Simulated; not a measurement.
Here is the system:

BaC2S2N2:
```yaml
crystal:
  lattice:
    - [5.35821, 3.42843, 0.00000]
    - [-5.35821, 3.42843, 0.00000]
    - [-0.32506, 0.00000, 8.70874]
  atoms:
    - { symbol: Ba, position: [0.89553, 0.89553, 0.75000] }
    - { symbol: Ba, position: [0.10447, 0.10447, 0.25000] }
    - { symbol: C, position: [0.52760, 0.76784, 0.39154] }
    - { symbol: C, position: [0.47240, 0.23216, 0.60846] }
    - { symbol: C, position: [0.76784, 0.52760, 0.10846] }
    - { symbol: C, position: [0.23216, 0.47240, 0.89154] }
    - { symbol: S, position: [0.73620, 0.33676, 0.67941] }
    - { symbol: S, position: [0.26380, 0.66324, 0.32059] }
    - { symbol: S, position: [0.33676, 0.73620, 0.82059] }
    - { symbol: S, position: [0.66324, 0.26380, 0.17941] }
    - { symbol: N, position: [0.72038, 0.84642, 0.44184] }
    - { symbol: N, position: [0.27962, 0.15358, 0.55816] }
    - { symbol: N, position: [0.84642, 0.72038, 0.05816] }
    - { symbol: N, position: [0.15358, 0.27962, 0.94184] }
```

This is the PBE-relaxed structure. Tensor components refer to the Cartesian frame of this cell.

Problem. All from PBE in a plane-wave PAW code, unless another level is named. Give the hole effective mass.

Solution. 1.4, 1.8, 15 mₑ (principal values).

Problem. Give the formation energy from the elements (no fitted shifts).

Solution. -0.47 eV/atom.

Problem. And the smallest direct gap on the standard path?

Solution. 4.02 eV.

Problem. Predict the valence-band maximum.

Solution. off the standard path, at k = (0.375, -0.375, 0.427).

Space group C2/c. The first step of the workflow began from a Materials Project structure, measured or hypothetical; the Crystallography Open Database files this formula in space group No. 15, but the cells were not matched. Its standing as an ambient phase is unchecked. The PBE relaxation kept the symmetry of its start; whether a distortion lowers the energy is not shown. The references are the lowest solids computed at this level, not always the standard phases (solids in place of the gases). Spin–orbit coupling is left out wherever it is not named.

Potentials: the later of the program's two PAW sets.
